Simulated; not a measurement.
Relaxed-ion elastic tensor of Zr in space group P6/mmm (No. 191; Zr on 1a, Zr on 2d) in GPa (Voigt order), DFT-PBEsol with PAW potentials; density 6.82 g/cm³, 22.20 Å³ per atom.

|  | 1 | 2 | 3 | 4 | 5 | 6 |
|---|---|---|---|---|---|---|
| 1 | 173 | 81.1 | 51.1 | 0.0 | 0.0 | 0.0 |
| 2 | 81.1 | 173 | 51.1 | 0.0 | 0.0 | 0.0 |
| 3 | 51.1 | 51.1 | 205 | 0.0 | 0.0 | 0.0 |
| 4 | 0.0 | 0.0 | 0.0 | 31.9 | 0.0 | 0.0 |
| 5 | 0.0 | 0.0 | 0.0 | 0.0 | 31.9 | 0.0 |
| 6 | 0.0 | 0.0 | 0.0 | 0.0 | 0.0 | 45.8 |

### Question
Is the crystal mechanically stable?

### Answer
Yes: the smallest eigenvalue of C is 31.9 GPa.

### Question
Work out the Voigt, Reuss and Hill averages.

### Answer
K_V = 102, K_R = 102, K_H = 102; G_V = 46.4, G_R = 41.9, G_H = 44.1 GPa.

### Question
Give Young's modulus, Poisson's ratio, Pugh's ratio and the universal anisotropy index.

### Answer
E = 9KG/(3K + G) = 116 GPa; ν = 0.31; K/G = 2.31 (ductile by the Pugh limit of 1.75); A_U = 5G_V/G_R + K_V/K_R − 6 = 0.54.

### Question
Estimate the sound speeds and the Debye temperature.

### Answer
v_l = √((K + 4G/3)/ρ) = 4850 m/s, v_t = √(G/ρ) = 2540 m/s, mean 2840 m/s; Θ = (h/k)(3n/4πV)^(1/3) v_m = 301 K.

### Question
Solve the Christoffel equation for the three sound speeds along x, y, z.

### Answer
Eigenvalues of C_ijkl n_j n_l equal ρv². In km/s, slowest first: x 2.16, 2.59, 5.03; y 2.16, 2.59, 5.03; z 2.16, 2.16, 5.48.

### Question
How much does each axis shrink under pressure?

### Answer
Linear compressibilities β_i = Σ_j S_ij (j = 1 to 3): x 3.3, y 3.3, z 3.2 per TPa.

This is a known high-pressure phase of the composition, computed here at zero pressure and temperature. Symmetry was held in the PBEsol relaxation; of distortions, only those at the zone centre were tested. The run is not spin-polarised. As this level gives no gap, shear constants depend on the k-mesh and smearing (Fermi–Dirac, 0.1 eV here).

Potentials: the earlier of the program's two PAW sets. The files were generated under PBE; for other functionals the program regenerates the frozen cores, and for LDA and PBEsol the local potential too.
